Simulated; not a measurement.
**Is this SnPb3O4 stable against decomposition?**

Level of theory: DFT PBE, scalar-relativistic, plane waves, PAW. All cells share a 420 eV cutoff and Γ-centred k meshes spaced at most about 0.3 Å⁻¹ (2π included). No spin polarisation.

The zero of energy is the elements' standard structures at the same level (O₂ as a molecule); no fitted shifts are applied. The references include grey tin.

Temperature and zero-point effects are left out. Weakly bound directions are ill-defined at this level, which has no dispersion term (SnPb3O4 P4mm). These runs have no spin–orbit coupling, which can matter for Pb.

The competitors are the elements and 15 reference phases of this chemical system (from databases or known types, among them Pb2O, Pb2O3, Pb3O4, PbO, PbO2, Sn2O, Sn3O, Sn3O4), relaxed at the same level; other known phases may be missing.

The candidate was reached from: Pb/Sn ordered on a cell of PbO.

```cif
data_structure
_symmetry_space_group_name_H-M 'P4mm'
_symmetry_Int_Tables_number 99
_cell_length_a 4.0018
_cell_length_b 4.0018
_cell_length_c 10.9130
_cell_angle_alpha 90.000
_cell_angle_beta 90.000
_cell_angle_gamma 90.000
_cell_volume 174.76
loop_
_atom_site_label
_atom_site_type_symbol
_atom_site_symmetry_multiplicity
_atom_site_Wyckoff_symbol
_atom_site_fract_x
_atom_site_fract_y
_atom_site_fract_z
_atom_site_occupancy
Sn1 Sn 1 b 0.50000 0.50000 0.39244 1
Pb1 Pb 1 a 0.00000 0.00000 0.11676 1
Pb2 Pb 1 a 0.00000 0.00000 0.60553 1
Pb3 Pb 1 b 0.50000 0.50000 0.89483 1
O1 O 2 c 0.00000 0.50000 0.00354 1
O2 O 2 c 0.00000 0.50000 0.49168 1
```

Q: Is it stable, and against what?

A: Not stable. Its formation energy is -1.133 eV/atom. The lowest competing mixture at this composition is this:

```csv
phase,space group,source,share of atoms,ΔE_f (eV/atom)
Pb,-,element,0.1250,-0.0066
SnPb2O4,P4_2/mbc (No. 135),Materials Project,0.8750,-1.355
```

The lowest database cell of Pb (-0.0066) lies slightly below the reference, hence the non-zero entry.

The mixture lies at -1.186 eV/atom, and the candidate lies 53 meV/atom above it. The candidate matches no cell in the subsets of the Crystallography Open Database and the Materials Project at hand. It is metastable at best. Whether it is a true minimum wasn't tested by phonons.
